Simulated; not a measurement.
AlGaAs2 in space group P-4m2 (No. 115; Pearson symbol tP8) at seven volumes, plane-wave PAW PBE, shape and atoms relaxed at each. One row is withheld.

```tsv
V (Å³/atom)	P (GPa)	gap on the k-mesh (eV)
21.476	7.47	1.30
22.184	4.56	1.29
22.892	2.09	1.10
23.600	0.00	0.90
24.308	-1.77	0.69
25.016	?	?
25.724	-4.53	0.31
```

Q: Fit the shown pressures and predict the withheld one.

A: P = (3/2)B₀(x^(7/2) − x^(5/2))[1 + (3/4)(B′ − 4)(x − 1)] with x = (V₀/V)^(2/3). Least squares on the six rows gives V₀ = 23.601 Å³/atom, B₀ = 63.9 GPa, B′ = 4.53. At V = 25.016, x = 0.9619 and P = -3.26 GPa. The run itself gave -3.27 GPa.

Q: Do the same for the gap.

A: A parabola in y = ln(V/V₀) gives E_g = 0.92 + (-5.9)y + (-15)y² eV; at y = 0.0582 that is 0.52 eV. The run gave 0.50 eV. The gap almost stops rising between the two smallest volumes, as happens when another conduction-band valley becomes the lowest. One parabola smooths over this kink, so its quadratic term doesn't describe a single band edge.

The start of the workflow was typed in or built on a structure type; neither database checked (COD, Materials Project) lists it. Its standing as an ambient phase is unchecked. The cell was relaxed with PBE under the symmetry of its start; whether a distortion lowers the energy is not shown. Scalar-relativistic: spin–orbit coupling is off unless named, which matters more the heavier the elements.

Potentials: the earlier of the program's two PAW sets.
